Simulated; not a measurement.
**Fe2O3: no result**

System: Fe2O3, an experimental structure (space group R-3c); the cell holds 10 atoms. The computed pressure is over 10 GPa in size, so the cell is far from the computed equilibrium volume (the chosen U may not suit it). Source: COD entry 2101167; the sample's temperature and pressure aren't taken into account, and it need not be the stable phase.

The calculation used a development build ahead of 0.2.0, DFT, PBE+U, PAW, plane waves, scalar-relativistic.

```yaml
crystal:
  lattice:
    - [2.5177498, 1.45362353, 4.58237]
    - [-2.5177498, 1.45362353, 4.58237]
    - [0.0, -2.90724705, 4.58237]
  atoms:
    - { symbol: Fe, position: [0.35522, 0.35522, 0.35522], spin: 4.0 }
    - { symbol: Fe, position: [0.14478, 0.14478, 0.14478], spin: 4.0 }
    - { symbol: Fe, position: [0.64478, 0.64478, 0.64478], spin: 4.0 }
    - { symbol: Fe, position: [0.85522, 0.85522, 0.85522], spin: 4.0 }
    - { symbol: O, position: [0.94395, 0.55605, 0.25] }
    - { symbol: O, position: [0.25, 0.94395, 0.55605] }
    - { symbol: O, position: [0.55605, 0.25, 0.94395] }
    - { symbol: O, position: [0.05605, 0.44395, 0.75] }
    - { symbol: O, position: [0.75, 0.05605, 0.44395] }
    - { symbol: O, position: [0.44395, 0.75, 0.05605] }
magnetization:
  spin_polarized: true
hamiltonian:
  xc: pbe
  pseudopotentials: { kind: paw }
  hubbard: { sites: [{ species: Fe, l: d, u_eff: 2.8 }] }
basis:
  ecutwfc: 420
kpoints:
  mp_grid: { grid: [4, 4, 4] }
scf:
  occupations: { method: fermi_dirac, width: 0.05 }
  lower_state_search: "off"
  algorithm: density_mixing
  max_iter: 50
  mixing: { algorithm: anderson, ndim: 1, beta: 0.05, preconditioner: none }
output:
  forces: true
  stress: true
```

The starting density is a sum of atomic densities.

A static U favours moments and orbital order; the result depends on U and need not be the measured state. Only one magnetic start was run, with no search, so the state need not be the lowest.

Launched as:
```sh
dft run input.yaml --threads 2 --pin off --max-ram 5120MiB --backend cpu --events-out ev --progress --plain --runs-dir out
```

Wall time and machine: 19 s on 2 threads of Intel(R) Xeon(R) Platinum 8488C (Sapphire Rapids) (shared host), peak memory 0.54 GiB.

```
SCF iter   1: F=—  HF=-21318.601836 eV  |F-HF|=—  |Δ(HF+E_count)|=         —  Δρ=1.11e-1 (↑6.64e-2 ↓1.11e-1)  dr2=2.67e1  dr2_m=7.68e-1  M=13.871 μB ∫|m|=13.871 μB  β_m=0.05  ethr=3.10e-3  ⟨swp⟩=5.7  Hψ=5997  notcnv=0  defer=7
SCF iter   2: F=—  HF=-21316.881965 eV  |F-HF|=—  |Δ(HF+E_count)|=    1.72e0  Δρ=6.48e-2 (↑6.48e-2 ↓3.65e-2)  dr2=4.66e0  dr2_m=1.19e0  M=16.946 μB ∫|m|=16.946 μB  β_m=0.05  ethr=3.10e-3  ⟨swp⟩=2.0  Hψ=2329  notcnv=0  defer=188
SCF iter   3: F=—  HF=-21316.620319 eV  |F-HF|=—  |Δ(HF+E_count)|=   2.62e-1  Δρ=6.75e-2 (↑6.75e-2 ↓3.73e-2)  dr2=2.17e0  dr2_m=2.07e0  M=17.965 μB ∫|m|=17.965 μB  β_m=0.20  ethr=3.10e-3  ⟨swp⟩=1.5  Hψ=1811  notcnv=0  defer=188
Mixer restart at iter 3: flushing history
spin-set hold released at iteration 3 (the charge has settled, or the pull on large starting moments outlasts its swing): the magnetisation degrees of freedom join the quasi-Newton model from the next iteration; the mixer history was flushed
SCF iter   4: F=—  HF=-21316.616011 eV  |F-HF|=—  |Δ(HF+E_count)|=   4.31e-3  Δρ=6.20e-2 (↑6.20e-2 ↓3.86e-2)  dr2=1.59e0  dr2_m=1.96e0  M=18.543 μB ∫|m|=18.543 μB  β_m=0.20  ethr=2.17e-3  ⟨swp⟩=1.5  Hψ=2203  notcnv=0  defer=187
SCF iter   5: F=—  HF=-21316.632501 eV  |F-HF|=—  |Δ(HF+E_count)|=   1.65e-2  Δρ=5.52e-2 (↑5.52e-2 ↓3.70e-2)  dr2=1.34e0  dr2_m=1.61e0  M=18.881 μB ∫|m|=18.881 μB  β_m=0.20  ethr=1.59e-3  ⟨swp⟩=1.5  Hψ=1853  notcnv=0  defer=187
SCF iter   6: F=—  HF=-21316.646784 eV  |F-HF|=—  |Δ(HF+E_count)|=   1.43e-2  Δρ=4.83e-2 (↑4.83e-2 ↓3.40e-2)  dr2=1.17e0  dr2_m=1.24e0  M=19.097 μB ∫|m|=19.097 μB  β_m=0.20  ethr=1.34e-3  ⟨swp⟩=1.5  Hψ=1681  notcnv=0  defer=187
SCF iter   7: F=—  HF=-21316.659323 eV  |F-HF|=—  |Δ(HF+E_count)|=   1.25e-2  Δρ=4.19e-2 (↑4.19e-2 ↓3.07e-2)  dr2=1.01e0  dr2_m=9.18e-1  M=19.246 μB ∫|m|=19.246 μB  β_m=0.20  ethr=1.17e-3  ⟨swp⟩=1.0  Hψ=1633  notcnv=0  defer=187
SCF iter   8: F=—  HF=-21316.673904 eV  |F-HF|=—  |Δ(HF+E_count)|=   1.46e-2  Δρ=3.63e-2 (↑3.63e-2 ↓2.75e-2)  dr2=8.74e-1  dr2_m=6.69e-1  M=19.358 μB ∫|m|=19.358 μB  β_m=0.20  ethr=1.01e-3  ⟨swp⟩=1.0  Hψ=1633  notcnv=0  defer=187
[... 32 iterations left out ...]
SCF iter  41: F=—  HF=-21317.614441 eV  |F-HF|=—  |Δ(HF+E_count)|=   9.02e-3  Δρ=3.82e-3 (↑3.56e-3 ↓3.82e-3)  dr2=1.95e-2  dr2_m=1.34e-4  M=19.977 μB ∫|m|=19.977 μB  β_m=0.20  ethr=2.15e-5  ⟨swp⟩=1.0  Hψ=1667  notcnv=0  defer=185
SCF iter  42: F=—  HF=-21317.622678 eV  |F-HF|=—  |Δ(HF+E_count)|=   8.24e-3  Δρ=3.65e-3 (↑3.40e-3 ↓3.65e-3)  dr2=1.77e-2  dr2_m=1.14e-4  M=19.979 μB ∫|m|=19.979 μB  β_m=0.20  ethr=1.95e-5  ⟨swp⟩=1.0  Hψ=1665  notcnv=0  defer=185
SCF iter  43: F=—  HF=-21317.630245 eV  |F-HF|=—  |Δ(HF+E_count)|=   7.57e-3  Δρ=3.48e-3 (↑3.25e-3 ↓3.48e-3)  dr2=1.61e-2  dr2_m=9.84e-5  M=19.980 μB ∫|m|=19.980 μB  β_m=0.20  ethr=1.77e-5  ⟨swp⟩=1.0  Hψ=1635  notcnv=0  defer=185
SCF iter  44: F=—  HF=-21317.637165 eV  |F-HF|=—  |Δ(HF+E_count)|=   6.92e-3  Δρ=3.32e-3 (↑3.10e-3 ↓3.32e-3)  dr2=1.46e-2  dr2_m=8.50e-5  M=19.981 μB ∫|m|=19.981 μB  β_m=0.20  ethr=1.61e-5  ⟨swp⟩=1.0  Hψ=1635  notcnv=0  defer=185
SCF iter  45: F=—  HF=-21317.643488 eV  |F-HF|=—  |Δ(HF+E_count)|=   6.32e-3  Δρ=3.17e-3 (↑2.96e-3 ↓3.17e-3)  dr2=1.32e-2  dr2_m=7.37e-5  M=19.982 μB ∫|m|=19.982 μB  β_m=0.20  ethr=1.46e-5  ⟨swp⟩=1.0  Hψ=1635  notcnv=0  defer=185
SCF iter  46: F=—  HF=-21317.649274 eV  |F-HF|=—  |Δ(HF+E_count)|=   5.79e-3  Δρ=3.02e-3 (↑2.83e-3 ↓3.02e-3)  dr2=1.20e-2  dr2_m=6.42e-5  M=19.983 μB ∫|m|=19.983 μB  β_m=0.20  ethr=1.32e-5  ⟨swp⟩=1.0  Hψ=1635  notcnv=0  defer=185
SCF iter  47: F=—  HF=-21317.654554 eV  |F-HF|=—  |Δ(HF+E_count)|=   5.28e-3  Δρ=2.88e-3 (↑2.70e-3 ↓2.88e-3)  dr2=1.09e-2  dr2_m=5.61e-5  M=19.984 μB ∫|m|=19.984 μB  β_m=0.20  ethr=1.20e-5  ⟨swp⟩=1.0  Hψ=1635  notcnv=0  defer=185
SCF iter  48: F=—  HF=-21317.659372 eV  |F-HF|=—  |Δ(HF+E_count)|=   4.82e-3  Δρ=2.75e-3 (↑2.58e-3 ↓2.75e-3)  dr2=9.91e-3  dr2_m=4.92e-5  M=19.984 μB ∫|m|=19.984 μB  β_m=0.20  ethr=1.09e-5  ⟨swp⟩=1.0  Hψ=3559  notcnv=0
SCF iter  49: F=—  HF=-21317.663780 eV  |F-HF|=—  |Δ(HF+E_count)|=   4.41e-3  Δρ=2.62e-3 (↑2.46e-3 ↓2.62e-3)  dr2=9.00e-3  dr2_m=4.33e-5  M=19.985 μB ∫|m|=19.985 μB  β_m=0.20  ethr=9.91e-6  ⟨swp⟩=1.0  Hψ=3559  notcnv=0
SCF iter  50: F=—  HF=-21317.667805 eV  |F-HF|=—  |Δ(HF+E_count)|=   4.03e-3  Δρ=2.50e-3 (↑2.35e-3 ↓2.50e-3)  dr2=8.18e-3  dr2_m=3.82e-5  M=19.986 μB ∫|m|=19.986 μB  β_m=0.20  ethr=9.00e-6  ⟨swp⟩=1.0  Hψ=3559  notcnv=0
did not converge after 50 iterations: onsite_residual = 5.25e-2 (threshold 1.00e-7), under the density mixer `anderson` [...]
```

What is going wrong, and which changes make it converge?

The residual is still falling at the end, but too slowly: by 3.5 decades in 50 iterations (from 2.7e+01 to 8.2e-03 eV); the run has run out of iterations. The setting at fault is “linear mixing, β 0.05, no preconditioner”: with the default settings (MSR1 mixing, preconditioner Kerker) the same cell converges in 12 iterations, ferromagnetic, site moments Fe1 3.88, Fe2 3.88, Fe3 3.88, Fe4 3.88, O5 0.42, O6 0.42, O7 0.42, O8 0.42, O9 0.42, O10 0.42 μB, total 19.99 μB per cell, a gap of 0.35 eV on the k-mesh. With simple mixing and a small β each step removes only a small part of the error. Changes that cure it: a switch to direct minimisation allowed after 20 iterations, with a limit of 50 (28 iterations); iteration limit raised to 200 (194 iterations). No help: β raised to 0.5 (cycles, last residual 2e+03 eV); Kerker preconditioner added (still too slow, last residual 8e-02 eV).
